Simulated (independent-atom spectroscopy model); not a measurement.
# X-ray reflectivity of TiN / SiC

Calculated: specular X-ray reflectivity by Parratt recursion with Névot-Croce roughness and Henke factors; no beam divergence or background; θ is the grazing angle of incidence, not 2θ. Photon energy 17479.3 eV; layers from the top.

```csv
layer,density (g/cm³),thickness (nm),roughness of its top (nm)
TiN,5.21,5.24,0.95
SiC,3.21,substrate,0.35
```

```
θ (°)  log₁₀ R
  0.1    -0.01
 0.15    -0.72
  0.2    -1.27
 0.25    -1.79
  0.3    -2.36
 0.35    -3.09
  0.4    -4.15
 0.45    -4.31
  0.5    -3.99
 0.55    -4.00
  0.6    -4.19
 0.65    -4.51
  0.7    -4.96
 0.75    -5.43
  0.8    -5.61
 0.85    -5.58
  0.9    -5.60
 0.95    -5.71
    1    -5.86
 1.05    -6.04
  1.1    -6.21
 1.15    -6.35
  1.2    -6.48
 1.25    -6.60
  1.3    -6.73
 1.35    -6.86
  1.4    -7.00
 1.45    -7.14
  1.5    -7.27
 1.55    -7.40
  1.6    -7.54
 1.65    -7.68
  1.7    -7.81
 1.75    -7.95
  1.8    -8.09
 1.85    -8.23
  1.9    -8.37
 1.95    -8.52
    2    -8.66
 2.05    -8.81
  2.1    -8.95
```

The reflectivity stays below one half from 0.15° on. Away from its ends the grid shows 2 minima deeper than 0.02 in log₁₀ R, and log₁₀ R is -9.0 at 2.1°.
